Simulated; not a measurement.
Input file for the program:

Input:
```yaml
crystal:
  lattice:
    - [5.8406142408, 0.0, 0.0]
    - [0.0, 6.7529495914, 0.0]
    - [-1.9374105919, 0.0, 13.9776346828]
  atoms:
    - { symbol: Zn, position: [0.8656445668, 0.0008531304, 0.5901957343] }
    - { symbol: Zn, position: [0.1343554332, 0.9991468696, 0.4098042657] }
    - { symbol: Zn, position: [0.1343554332, 0.5008531304, 0.4098042657] }
    - { symbol: Zn, position: [0.8656445668, 0.4991468696, 0.5901957343] }
    - { symbol: Zn, position: [0.74013526, 0.5034819615, 0.2138139346] }
    - { symbol: Zn, position: [0.25986474, 0.4965180385, 0.7861860654] }
    - { symbol: Zn, position: [0.25986474, 0.0034819615, 0.7861860654] }
    - { symbol: Zn, position: [0.74013526, 0.9965180385, 0.2138139346] }
    - { symbol: Zn, position: [0.7690522783, 0.25, 0.7868631661] }
    - { symbol: Zn, position: [0.2309477217, 0.75, 0.2131368339] }
    - { symbol: Zn, position: [0.354695395, 0.75, 0.5906963517] }
    - { symbol: Zn, position: [0.645304605, 0.25, 0.4093036483] }
    - { symbol: In, position: [0.0, 0.0, 0.0] }
    - { symbol: In, position: [0.0, 0.5, 0.0] }
    - { symbol: In, position: [0.3692738798, 0.25, 0.5981898367] }
    - { symbol: In, position: [0.6307261202, 0.75, 0.4018101633] }
    - { symbol: In, position: [0.2466924691, 0.25, 0.2335362174] }
    - { symbol: In, position: [0.7533075309, 0.75, 0.7664637826] }
    - { symbol: In, position: [0.5016228356, 0.25, 0.0014772921] }
    - { symbol: In, position: [0.4983771644, 0.75, 0.9985227079] }
    - { symbol: O, position: [0.4232485029, 0.25, 0.7509785564] }
    - { symbol: O, position: [0.5767514971, 0.75, 0.2490214436] }
    - { symbol: O, position: [0.3043283916, 0.25, 0.4013043627] }
    - { symbol: O, position: [0.6956716084, 0.75, 0.5986956373] }
    - { symbol: O, position: [0.1940610337, 0.25, 0.0799521548] }
    - { symbol: O, position: [0.8059389663, 0.75, 0.9200478452] }
    - { symbol: O, position: [0.3080329118, 0.0031345579, 0.9268051376] }
    - { symbol: O, position: [0.6919670882, 0.9968654421, 0.0731948624] }
    - { symbol: O, position: [0.6919670882, 0.5031345579, 0.0731948624] }
    - { symbol: O, position: [0.3080329118, 0.4968654421, 0.9268051376] }
    - { symbol: O, position: [0.9237909361, 0.4861147854, 0.7447463121] }
    - { symbol: O, position: [0.0762090639, 0.5138852146, 0.2552536879] }
    - { symbol: O, position: [0.0762090639, 0.9861147854, 0.2552536879] }
    - { symbol: O, position: [0.9237909361, 0.0138852146, 0.7447463121] }
    - { symbol: O, position: [0.1880689783, 0.9969086667, 0.572293319] }
    - { symbol: O, position: [0.8119310217, 0.0030913333, 0.427706681] }
    - { symbol: O, position: [0.8119310217, 0.4969086667, 0.427706681] }
    - { symbol: O, position: [0.1880689783, 0.5030913333, 0.572293319] }
    - { symbol: O, position: [0.8121457796, 0.25, 0.9274435728] }
    - { symbol: O, position: [0.1878542204, 0.75, 0.0725564272] }
    - { symbol: O, position: [0.3917014988, 0.75, 0.7464153646] }
    - { symbol: O, position: [0.6082985012, 0.25, 0.2535846354] }
    - { symbol: O, position: [0.6998393109, 0.25, 0.5717278456] }
    - { symbol: O, position: [0.3001606891, 0.75, 0.4282721544] }
kpoints:
  mp_grid: { grid: [5, 4, 2] }
  band_path:
    path:
      - [[0.0, 0.0, 0.0], [0.0, 0.5, 0.0], [0.0, 0.5, 0.5], [0.0, 0.0, 0.5], [0.0, 0.0, 0.0], [-0.5, 0.0, 0.5], [-0.5, 0.5, 0.5], [0.0, 0.5, 0.0], [-0.5, 0.5, 0.0], [-0.5, 0.0, 0.0], [0.0, 0.0, 0.0]]  # Γ-Z-D-B-Γ-A-E-Z-C_2-Y_2-Γ
      - [VBM, CBM]
    npoints: 6
hamiltonian:
  xc: r2scan
  pseudopotentials: { paw: { folder: ./paw }, kind: paw }
scf:
  n_extra_bands: 40
  convergence: { dr2_threshold: 0.0000000001 }
  occupations: { method: fixed }
checkpoint: { write: static.run }
output:
  forces: true
  stress: true
  eigenvalues: true
  cutoff_correction: 700 eV
  dos:
    e_range: [-15.0, 12.0]
    de: 0.05
    nscf_kmesh: { grid: [7, 6, 3] }
    projected: { site_lists: { cell: [In, O, Zn] } }
```

Output (shortened):

```
Pseudopotential: Zn, paw, valence charge 12
Pseudopotential: In, paw, valence charge 13
Pseudopotential: O, paw, valence charge 6
Functional definition: r2SCAN
Crystal: 44 atoms, lattice volume = 551.297 Å³
Basis set: ecut = 500 eV, 14019 PW (Γ), exchange–correlation on 180×200×432 points (64 copies of the dense FFT grid, shifted against one another)
Bands: 236, of which v1, the nominal top of the filled ones, is band 196 counted from 1 (195 counted from 0)
Symmetry: 4 space group operations
Space group: P21/m (ITA 11), of the structure as read, at distance tolerance 8.2e-5 Å
k-points: 18 of 40
SCF iter   1: F=—  HF=-98469.669645 eV  |F-HF|=—  |Δ(HF+E_count)|=         —  Δρ=1.03e-1  dr2=3.60e1  dr2_τ=1.46e0  ethr=3.10e-3  ⟨swp⟩=4.1  Hψ=16212  notcnv=0  defer=668
preconditioner: auto → Resta (q_TF=auto, 2.578 Å⁻¹)
SCF iter   2: F=—  HF=-98461.924869 eV  |F-HF|=—  |Δ(HF+E_count)|=    7.74e0  Δρ=3.43e-2  dr2=5.82e0  dr2_τ=2.03e-1  ethr=3.10e-3  ⟨swp⟩=2.3  Hψ=7355  notcnv=0  defer=650
SCF iter   3: F=—  HF=-98461.339277 eV  |F-HF|=—  |Δ(HF+E_count)|=   5.86e-1  Δρ=1.92e-2  dr2=1.76e0  dr2_τ=5.07e-2  ethr=1.48e-3  ⟨swp⟩=2.0  Hψ=7299  notcnv=0  defer=678
SCF iter   4: F=—  HF=-98461.161268 eV  |F-HF|=—  |Δ(HF+E_count)|=   1.78e-1  Δρ=7.55e-3  dr2=1.83e-1  dr2_τ=5.36e-3  ethr=4.49e-4  ⟨swp⟩=2.6  Hψ=6048  notcnv=0  defer=682
SCF iter   5: F=—  HF=-98461.236495 eV  |F-HF|=—  |Δ(HF+E_count)|=   7.52e-2  Δρ=2.76e-3  dr2=2.76e-2  dr2_τ=3.10e-3  ethr=4.68e-5  ⟨swp⟩=2.0  Hψ=7293  notcnv=0  defer=684
SCF iter   6: F=—  HF=-98461.230966 eV  |F-HF|=—  |Δ(HF+E_count)|=   5.53e-3  Δρ=1.13e-3  dr2=3.97e-3  dr2_τ=2.31e-4  ethr=7.04e-6  ⟨swp⟩=2.0  Hψ=7167  notcnv=0  defer=684
SCF iter   7: F=—  HF=-98461.231629 eV  |F-HF|=—  |Δ(HF+E_count)|=   6.63e-4  Δρ=4.20e-4  dr2=6.86e-4  dr2_τ=2.24e-5  ethr=1.01e-6  ⟨swp⟩=2.0  Hψ=6029  notcnv=0  defer=684
SCF iter   8: F=—  HF=-98461.232128 eV  |F-HF|=—  |Δ(HF+E_count)|=   5.00e-4  Δρ=2.95e-4  dr2=3.14e-4  dr2_τ=2.38e-5  ethr=1.75e-7  ⟨swp⟩=2.0  Hψ=6755  notcnv=0  defer=640
SCF iter  16: F=-98461.231829 eV  HF=-98461.231829 eV  |F-HF|=5.82e-11  |Δ(HF+E_count)|=  2.91e-11  Δρ=9.45e-8  dr2=4.71e-11  dr2_τ=2.88e-12  ethr=1.00e-12  ⟨swp⟩=12.7  Hψ=24467  notcnv=0
SCF 1 converged in 16 iterations: F = -98461.231829 eV  dr2 = 4.71e-11
NSCF: frozen V_eff on 80 k-points
NSCF: frozen V_eff on 80 k-points
NSCF: frozen V_eff on 72 k-points
NSCF: frozen V_eff on 14 k-points
NSCF: frozen V_eff on 14 k-points
NSCF: frozen V_eff on 14 k-points
NSCF: frozen V_eff on 7 k-points
NSCF: frozen V_eff on 7 k-points
NSCF: frozen V_eff on 68 k-points
NSCF: frozen V_eff on 44 k-points
SCF converged after 16 iterations
Free energy (F): -98461.231829 eV
Harris-Foulkes:  -98461.231829 eV  (|F-HF|=5.82e-11)
Internal energy: -98461.231829 eV  (E = F + TS)
E sigma→0 (E₀):  -98461.231829 eV
Estimated correction to a cutoff of 700 eV: -0.122017 eV
Fermi energy:    7.601364 eV
--- Per-component energies (eV) ---
  E_band       = 157.600930
  E_kinetic    = 7576.082262
  E_local      = -39033.638773  (includes V_loc(G=0)·N_el)
  E_nonlocal   = 13873.347608
  E_hartree    = 15006.146930
  E_xc         = -3571.761034
  E_vxc        = -3790.141065  (∫ρ·V_xc dr)
  E_paw        = -60904.880012  (= ΣΔE_a)
  E_vpaw       = -8714.950382  (= ΣTr[D̂ρ^β])
  E_aug_tail   = 0.006992  (compensation charges beyond the density's cutoff)
  E_vtau       = 234.599793  (kinetic-family band-sum trace: ∫τ·v_τ [+ j·A + Jᵃ·Aᵃ] dr)
  E_ewald      = -31411.302209
  E_core_change = 4.766407  (= ΣΔE_core)
  E_smearing   =  0.000000  (= −TS)
  E_closure    =  0.000000  (closes the sum)
  Σ components = -98461.231829   (vs F -98461.231829, Δ=0.00e0)
  [band-id]    e_kinetic+e_local+e_nonlocal+2·e_hartree+e_vxc+e_vpaw+e_augmentation_tail+e_vtau = 157.600294   (vs E_band 157.600930, Δ=-6.35e-4)
--- Forces (eV/Å), atoms counted from 1 ---
  atom   1  Zn     0.00037804     0.00013545    -0.00065201
  atom   2  Zn    -0.00037804    -0.00013545     0.00065201
  atom   3  Zn    -0.00037804     0.00013545     0.00065201
  atom   4  Zn     0.00037804    -0.00013545    -0.00065201
  atom   5  Zn     0.00024185    -0.00008395     0.00071528
  atom   6  Zn    -0.00024185     0.00008395    -0.00071528
  atom   7  Zn    -0.00024185    -0.00008395    -0.00071528
  atom   8  Zn     0.00024185     0.00008395     0.00071528
  atom   9  Zn     0.00040419     0.00000000    -0.00041896
  atom  10  Zn    -0.00040419     0.00000000     0.00041896
  atom  11  Zn    -0.00095744     0.00000000    -0.00069777
  atom  12  Zn     0.00095744     0.00000000     0.00069777
  atom  13  In     0.00000000     0.00000000     0.00000000
  atom  14  In     0.00000000     0.00000000     0.00000000
  atom  15  In     0.00059081     0.00000000    -0.00016688
  atom  16  In    -0.00059081     0.00000000     0.00016688
  atom  17  In    -0.00017689     0.00000000     0.00104106
  atom  18  In     0.00017689     0.00000000    -0.00104106
  atom  19  In     0.00003652     0.00000000    -0.00015840
  atom  20  In    -0.00003652     0.00000000     0.00015840
  atom  21  O     -0.00003386     0.00000000     0.00087779
  atom  22  O      0.00003386     0.00000000    -0.00087779
  atom  23  O      0.00027917     0.00000000    -0.00016851
  atom  24  O     -0.00027917     0.00000000     0.00016851
  atom  25  O      0.00008013     0.00000000    -0.00044813
  atom  26  O     -0.00008013     0.00000000     0.00044813
  atom  27  O      0.00004961    -0.00035618     0.00031825
  atom  28  O     -0.00004961     0.00035618    -0.00031825
  atom  29  O     -0.00004961    -0.00035618    -0.00031825
  atom  30  O      0.00004961     0.00035618     0.00031825
  atom  31  O      0.00003196     0.00014718     0.00029605
  atom  32  O     -0.00003196    -0.00014718    -0.00029605
  atom  33  O     -0.00003196     0.00014718    -0.00029605
  atom  34  O      0.00003196    -0.00014718     0.00029605
  atom  35  O     -0.00011793    -0.00046215    -0.00018594
  atom  36  O      0.00011793     0.00046215     0.00018594
  atom  37  O      0.00011793    -0.00046215     0.00018594
  atom  38  O     -0.00011793     0.00046215    -0.00018594
  atom  39  O     -0.00002133     0.00000000     0.00054851
  atom  40  O      0.00002133     0.00000000    -0.00054851
  atom  41  O     -0.00000108     0.00000000    -0.00006646
  atom  42  O      0.00000108     0.00000000     0.00006646
  atom  43  O      0.00006910     0.00000000    -0.00049068
  atom  44  O     -0.00006910     0.00000000     0.00049068
  max |Σ_I F_I| component: 1.08e-19 eV/Å
--- Stress (GPa, compression-positive) ---
       -0.001442       0.000000      -0.000029
        0.000000      -0.001139       0.000000
       -0.000032       0.000000      -0.002072
  P = ⅓ Tr σ = -0.0016 GPa (-0.016 kbar)
--- Band table (eV; the first three rows and the last of 18) ---
  k-point 0: bands = ["-11.4504", "-11.2812", "-11.0645", "-10.8830", "-10.8516", "-10.8306", "-10.8021", "-10.7645", "-10.7516", "-10.7285", "-10.7213", "-10.6886", "-10.6330", "-10.6134", "-10.5901", "-10.5824", "-10.5617", "-10.5500", "-10.5058", …
  k-point 1: bands = ["-11.4305", "-11.3293", "-10.9795", "-10.9217", "-10.8805", "-10.8278", "-10.7958", "-10.7665", "-10.7515", "-10.7440", "-10.7128", "-10.6691", "-10.6535", "-10.6192", "-10.6016", "-10.5591", "-10.5451", "-10.5446", "-10.5238", …
  k-point 2: bands = ["-11.3813", "-11.2265", "-11.0283", "-10.9817", "-10.8970", "-10.8492", "-10.8362", "-10.7560", "-10.7204", "-10.7153", "-10.7044", "-10.6923", "-10.6227", "-10.6221", "-10.5923", "-10.5774", "-10.5593", "-10.5331", "-10.5317", …
  k-point 17: bands = ["-11.0402", "-11.0402", "-11.0100", "-11.0100", "-10.8689", "-10.8689", "-10.8166", "-10.8166", "-10.7514", "-10.7514", "-10.7233", "-10.7233", "-10.6864", "-10.6864", "-10.6396", "-10.6396", "-10.5806", "-10.5806", "-10.5216", …
```

Cost: very roughly 40 core-minutes on shared cores.

Space group P2_1/m. The first step of the workflow began from a Materials Project structure, measured or hypothetical; the Crystallography Open Database copy checked does not list it. Whether it is the stable phase at ambient conditions was not checked. The r²SCAN relaxation kept the symmetry of its start; whether a distortion lowers the energy is not shown. Scalar-relativistic: spin–orbit coupling is off unless named, which matters more the heavier the elements.

Potentials: the earlier of the program's two PAW sets. The files were generated under PBE; for other functionals the program regenerates the frozen cores, and for LDA and PBEsol the local potential too.

The program is a plane-wave DFT code.
